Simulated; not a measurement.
C in space group P6_3/mmc (No. 194; C on 4f, C on 4f, C on 4e), plane-wave PAW PBEsol. The conduction-band minimum lies on the Γ–M line, 74 % of the way from Γ, with 6 equivalent valleys. Second derivatives d²E/dk² of the lowest band at one valley (eV·Å²), along Cartesian directions:

```
direction  d²E/dk²
---------  -------
[100]        32.79
[010]        5.458
[001]        10.28
[110]        19.14
[101]        21.55
[011]        7.871
```

Q: Find the principal effective masses, the density-of-states mass and the conductivity mass.

A: Off-diagonal terms follow from H_xy = H[110] − (H_xx + H_yy)/2, and m*/mₑ = 7.620 eV·Å² over each eigenvalue: 0.23, 0.74, 1.4. One valley's DOS mass (m₁m₂m₃)^(1/3) = 0.62, conductivity mass 3/(Σ 1/mᵢ) = 0.47 mₑ.

Q: What effective density of states Nc follows at 300 K for parabolic valleys?

A: Nc = 2.509e19 × 6 × (0.62)^(3/2) ≈ 7.4e19 cm⁻³.

Q: With the computed static dielectric constant 5.87 (mean of the diagonal), estimate a hydrogenic donor's binding energy and radius.

A: E = 13.606 eV × 0.47/5.87² ≈ 190 meV; a = 0.529 Å × ε/m* ≈ 6.6 Å. Semilocal masses tend to be too small where the gap is.

The workflow started from a Materials Project entry (that database holds measured and hypothetical structures alike). Its sites differ from those of the usual phase in this space group: another stacking or structure type. The PBEsol relaxation kept the symmetry of its start; its stability against distortions is not shown here.

Potentials: the earlier of the program's two PAW sets. The files were generated under PBE; for other functionals the program regenerates the frozen cores, and for LDA and PBEsol the local potential too.
